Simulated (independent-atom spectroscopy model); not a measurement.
**Simulated characterisation of TbCo₅**

Density 8.925 g/cm³ (from a cell in the Crystallography Open Database); formula mass 454 g/mol; mass fractions Tb 35.0 %, Co 65.0 %.

**Photoelectron survey.** Peak areas are calculated for a homogeneous solid (computed cross sections, dipole angular factors, TPP-2M paths, tabulated binding energies of the elements, no chemical shifts). The TPP-2M gap parameter is set to 0, which shortens the paths if the solid is an insulator. At this photon energy non-dipole terms are ignored and TPP-2M is extrapolated. Listed are full shells bound by more than 14 eV, with kinetic energy above 150 eV and area above 1 % of the strongest (a doublet is listed only if both partners pass the cuts on binding and kinetic energy, and then whole if its stronger partner passes 1 %); Auger lines and the 2s levels of N, O and F are left out, and shallow levels are bands in real solids.

Conditions: photon energy 5414.7 eV, 90° between source and analyser.

```
binding energy (eV)  assignment  relative intensity
               22.6    Tb 5p3/2                 2.4
               28.7    Tb 5p1/2                 1.4
               45.6       Tb 5s                 1.7
               58.9    Co 3p3/2                 8.4
               59.9    Co 3p1/2                 4.5
              101.0       Co 3s                16.7
              150.5       Tb 4d                18.6
              284.1    Tb 4p3/2                18.1
              322.4    Tb 4p1/2                 9.9
              396.0       Tb 4s                 9.6
              778.1    Co 2p3/2                60.9
              793.2    Co 2p1/2                32.4
              925.1       Co 2s               100.0
             1241.1    Tb 3d5/2                50.2
             1276.9    Tb 3d3/2                36.9
             1611.0    Tb 3p3/2                66.0
             1768.0    Tb 3p1/2                34.3
             1968.0       Tb 3s                27.9
```

**Photon attenuation.** Computed as the mass-weighted sum of elemental attenuation coefficients from the Elam tables.

| hν (keV) | μ/ρ (cm²/g) | half-value layer (mm) | photo (%) | coherent (%) | incoherent (%) |
| --- | --- | --- | --- | --- | --- |
| 2.13 | 2039 | 0.000381 | 99.7 | 0.3 | 0.0 |
| 5 | 234.7 | 0.00331 | 98.3 | 1.7 | 0.0 |
| 8.81 | 301.0 | 0.00258 | 99.2 | 0.8 | 0.0 |
| 20 | 34.28 | 0.0227 | 97.0 | 2.7 | 0.3 |
| 30 | 11.30 | 0.0687 | 94.2 | 4.8 | 1.0 |
| 59.54 | 5.243 | 0.148 | 94.1 | 3.5 | 2.3 |
| 100 | 1.396 | 0.556 | 85.9 | 5.5 | 8.6 |
| 107 | 1.180 | 0.658 | 84.2 | 5.8 | 10.0 |
| 122.1 | 0.8571 | 0.906 | 80.1 | 6.3 | 13.6 |
| 200 | 0.2982 | 2.60 | 57.7 | 7.4 | 34.9 |

**Electron-excited X-ray lines.** Simulated for a thin foil from relativistic binary-encounter-Bethe cross sections with tabulated yields, Coster-Kronig feeding and branching; no absorption or detector response. Only a fixed set of main lines is modelled (Kα, Kβ; from Sc Lℓ, Lη, Lα, Lβ1-4,6,15, Lγ1-3; from Gd Mα and Mβ, which are rough), and Siegbahn partners within 80 eV are merged at their weighted mean. Lines under 0.5 % are left out.

Conditions: 300 keV beam, spectrum up to 20 keV.

```
energy (keV)  assignment  relative intensity
       0.678       Co Lℓ                 6.9
       0.693       Co Lη                 1.8
       0.776    Co Lα1,2                78.8
       0.791      Co Lβ1                22.6
       0.866    Co Lβ3,4                 4.4
       1.239    Tb Mα1,2                11.7
       1.272       Tb Mβ                 4.5
       5.546       Tb Lℓ                0.80
       6.269    Tb Lα1,2                19.2
       6.925    Co Kα1,2               100.0
       6.940      Tb Lβ4                 1.7
       6.977      Tb Lβ1                 8.5
       7.097      Tb Lβ3                 2.3
       7.367   Tb Lβ2,15                 3.2
       7.649    Co Kβ1,3                13.5
       8.105      Tb Lγ1                 1.5
       8.413    Tb Lγ2,3                0.97
```
